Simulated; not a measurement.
# MgTiCd: competing structures

Computed with DFT PBE, scalar-relativistic, plane waves, PAW. All cells share a 420 eV cutoff and Γ-centred k meshes spaced at most about 0.3 Å⁻¹ (about 0.25 or finer for metals, 2π included). Spin is collinear in cells that carry moments; the others ran without spin or lost their moments.

The zero of energy is the elements' standard structures at the same level; no fitted shifts are applied.

These are static total energies at zero pressure. The comparison covers the computed candidates alone. The magnetic state reached may not be the lowest.

Invented guesses were relaxed alike, and ends that match in structure, energy and magnetic state were merged. ΔE counts from the first row. Coordination counts all near atoms (those within 1.25 times the shortest distance at each site; a plus sign parts nearer from farther groups). The ends were matched against large subsets of the Crystallography Open Database and the Materials Project, so a missing match doesn't prove that a structure is unreported.

```
#            reached from  type and space group  atoms  Å³/atom             coordination  ΔE (meV/atom)  gap on mesh (eV)           moments  in databases
1  SrAgAs type (P6_3/mmc)    P6_3/mmc (No. 194)      6     19.6      Mg 14, Ti 11, Cd 11              0              0.00              none      no match
2     CeSiNi type (P-6m2)       P-6m2 (No. 187)      3     20.0  Mg 5+6, Ti 5+6, Cd 2+12            208              0.00  parallel, 0.9 μB      no match
3             random cell      P4/mmm (No. 123)      3     30.1         Mg 4, Ti 6, Cd 2            820              0.00  parallel, 1.6 μB      no match
```

The lowest: Space group P6_3/mmc (No. 194), hexagonal, a = 4.799 Å, c = 5.898 Å. Mg is surrounded by 2 Mg at 2.95 Å, 6 Cd at 3.14 Å and 6 Ti at 3.14 Å; around Ti lie 3 Cd at 2.77 Å, 2 Cd at 2.95 Å and 6 Mg at 3.14 Å; Cd has 3 Ti at 2.77 Å, 2 Ti at 2.95 Å and 6 Mg at 3.14 Å. Its energy over the elements is +0.09 eV/atom. It can't be a ground state, since the elements alone are lower. An observed structure of this formula, if there is one, may be missing.

Space group P6_3/mmc (No. 194). a = 4.799 Å, b = 4.799 Å, c = 5.898 Å, α = 90.00°, β = 90.00°, γ = 120.00°
```csv
atom,site,symmetry,x,y,z
Mg,2a,-3m.,0.0000,0.0000,0.5000
Ti,2d,-6m2,0.3333,0.6667,0.7500
Cd,2c,-6m2,0.6667,0.3333,0.7500
```

The second: Space group P-6m2 (No. 187), hexagonal, a = 4.951 Å, c = 2.830 Å. Mg is surrounded by 2 Mg at 2.83 Å, 3 Ti at 2.86 Å and 6 Cd at 3.19 Å; Cd is surrounded by 2 Cd at 2.83 Å, 6 Ti at 3.19 Å and 6 Mg at 3.19 Å; Ti has 2 Ti at 2.83 Å, 3 Mg at 2.86 Å and 6 Cd at 3.19 Å. Counting all near atoms, the first has Mg 14, Ti 11, Cd 11 and the second has Mg 5+6, Ti 5+6, Cd 2+12. Cells relaxed within their symmetry can be saddle points.

```yaml
crystal:
  lattice:
    - [4.95072, 0.00000, 0.00000]
    - [-2.47536, 4.28745, 0.00000]
    - [0.00000, 0.00000, 2.82996]
  atoms:
    - { symbol: Mg, position: [0.00000, 0.00000, 0.50000] }
    - { symbol: Cd, position: [0.33333, 0.66667, 0.00000] }
    - { symbol: Ti, position: [0.66667, 0.33333, 0.50000] }
```

Some structure types and database cells were kept out of the candidates from the start, so a known form may be missing.
